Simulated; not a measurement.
FeCo in space group Fd-3m (No. 227; Fe on 8b, Co on 8a) at seven volumes, DFT-PBEsol with PAW potentials, scaled uniformly. One row is withheld.

```tsv
V (Å³/atom)	P (GPa)
9.931	25.26
10.259	?
10.586	7.26
10.913	0.00
11.241	-6.14
11.568	-11.25
11.896	-15.50
```

### Question
Fit the shown pressures and predict the withheld one.

### Answer
P = (3/2)B₀(x^(7/2) − x^(5/2))[1 + (3/4)(B′ − 4)(x − 1)] with x = (V₀/V)^(2/3). Least squares on the six rows gives V₀ = 10.914 Å³/atom, B₀ = 218 GPa, B′ = 4.34. At V = 10.259, x = 1.0421 and P = 15.44 GPa. The run itself gave 15.62 GPa.

A made-up cell: these elements were put on the sites of a structure type; neither database checked (COD, Materials Project) lists it. It is not the phase usual at ambient conditions (space group No. 221). The PBEsol relaxation kept the symmetry of its start; whether a distortion lowers the energy is not shown. The final state is ferromagnetic, chosen from 5 collinear starts compared on coarse meshes (ties went to the first, and starts can fall back to one state), not a proven ground state.

Potentials: the earlier of the program's two PAW sets. The files were generated under PBE; for other functionals the program regenerates the frozen cores, and for LDA and PBEsol the local potential too.
